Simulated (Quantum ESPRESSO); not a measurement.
Field gradients of Cs₂NaYBr₆ from PBE PAW (JTH datasets; density from pw.x of a modified build of Quantum ESPRESSO, gradients reconstructed from it by a script), 30 Ha, k-mesh 4×4×4 through Γ:

```
CELL_PARAMETERS angstrom
      0.00000     5.75597     5.75597
      5.75597     0.00000     5.75597
      5.75597     5.75597     0.00000
ATOMIC_POSITIONS crystal
  Cs 0.75000 0.75000 0.75000
  Cs 0.25000 0.25000 0.25000
  Na 0.50000 0.50000 0.50000
  Y  0.00000 0.00000 0.00000
  Br 0.75659 0.24341 0.24341
  Br 0.24341 0.75659 0.75659
  Br 0.24341 0.75659 0.24341
  Br 0.75659 0.24341 0.75659
  Br 0.24341 0.24341 0.75659
  Br 0.75659 0.75659 0.24341
```
Geometry: a computed entry of the Materials Project; it was not checked against measured cells. It is Cs2NaYBr6 in Fm-3m; whether this form has been observed was not checked. Stability against distortions was not tested. The run has no spin polarisation.

Vzz is the sum of three terms, each taken along its main axis: the smooth valence density, the ions (nucleus and frozen core) with the augmentation charges of all other spheres, and the all-electron minus smooth density in the atom's own sphere. The split hangs on the datasets.  Cores are frozen. Against all-electron runs on small test molecules, this scheme's |Vzz| missed by −5 % on Br.

| site | smooth valence density | ions and other spheres | own sphere | Vzz (a.u.) |
|---|---|---|---|---|
| Br (atoms 5, 6, 7, 8, 9, 10) | -0.167 | 0.192 | ___ | ___ |

Question: Complete the blanks.

Answer: 
- Br (atoms 5, 6, 7, 8, 9, 10), own sphere: 1.012
- Br (atoms 5, 6, 7, 8, 9, 10), Vzz (a.u.): 1.037
